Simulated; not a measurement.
MoS2 (3R-MoS2 type, space group R3m)

```
MoS2
1.0
    1.57661     0.91026     5.99789
   -1.57661     0.91026     5.99789
    0.00000    -1.82051     5.99789
Mo S
1 2
Direct
  0.00002   0.00002   0.00002
  0.75353   0.75353   0.75353
  0.57975   0.57975   0.57975
```

In each cell atom 1 (Mo, nearest neighbour S at 2.399 Å; its periodic images, 3.15 Å or more away, move with it) moves by s·(0.577, 0.577, 0.577) (along Cartesian [111]), the rest being held.

The numbers are results of PBE-D3(BJ) (plane waves to 420 eV, PAW, scalar-relativistic), not measurements. k mesh 10×10×10 (Γ-centred), Fermi-Dirac smearing 0.05 eV. E stands for the smeared free energy. MoS2 is run without spin polarisation. MoS2 was relaxed with its symmetry unable to fall. The PAW data are the program's earlier set. This is one of several known forms of MoS2; the measured ambient cells at hand have space group No. 194. The zero of ΔE is the undisplaced structure.

```
s (Å)   ΔE (meV/cell)
------  -------------
-0.240            675
-0.192            433
-0.144            244
-0.096            109
-0.048             27
0.000               0
0.048              27
0.096             110
0.144        withheld
0.192             443
0.240             697
```

Task: Fit a polynomial form (powers 2, 3, 4) to the given rows and predict ΔE at s = 0.144.

Result: Least squares on the 10 given rows: ΔE = (11850)·s² + (775.2)·s³ + (1075)·s⁴, in meV/cell with s in Å; root-mean-square residual 0.3 meV/cell. At 0.144 the fit gives 248 meV/cell; the calculation gives 248 meV/cell, the same to the digits shown. The quadratic term alone would give 246 meV/cell.

(For displaced atoms, the force is minus the slope of the energy, and its curvature is a force constant, which sets phonon frequencies.)
